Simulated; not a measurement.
KNbO$_{3}$ (cubic perovskite)

```yaml
crystal:
  lattice:
    - [3.98649, 0.00000, 0.00000]
    - [0.00000, 3.98649, 0.00000]
    - [0.00000, 0.00000, 3.98649]
  atoms:
    - { symbol: K, position: [0.00000, 0.00000, 0.00000] }
    - { symbol: Nb, position: [0.50000, 0.50000, 0.50000] }
    - { symbol: O, position: [0.00000, 0.50000, 0.50000] }
    - { symbol: O, position: [0.50000, 0.50000, 0.00000] }
    - { symbol: O, position: [0.50000, 0.00000, 0.50000] }
```

The slice is a {210} plane (indices of the conventional cell) through the point (0.500, 0.500, 0.000) (fractional), spanned by u = [100] and v = [021] in vectors of this cell: u (3.99 Å) and v (8.91 Å, at 90° to u). It covers one period; positions are fractions (u, v).

Computed with PBEsol (plane waves to 420 eV, PAW, scalar-relativistic). k mesh 8×8×8. Inside the PAW spheres the values are not all-electron values, and peaks at nuclei hang on which shells count as valence. KNbO3 is run without spin polarisation. KNbO3 was relaxed with its symmetry unable to fall. This is a high-temperature form of KNbO3.

Predict the map of the valence electron density on the slice.


```
|98531001358|
|65421111245|
|33222332223|
|21124554211|
|22224554222|
|43223443223|
|54322332234|
|54321111234|
|54322332234|
|76445665446|
|98757887578|
|89768998679|
|98757887578|
|76445665446|
|54322332234|
|54321111234|
|54322332234|
|43223443223|
|22224554222|
|21124554211|
|33222332223|
|65421111245|
|98531001358|
|99631001369|
```
Scale: ten equal steps from -1.60 (start of '0') to 0.88 (end of '9'), in the order '0123456789'. Values: log₁₀ of the valence density in e/Å³. The map has 11 points along u (one character each, u = 0 at the left) and 24 along v (v = 0 in the bottom row). The scale is logarithmic, as a density can span decades between atoms and voids.
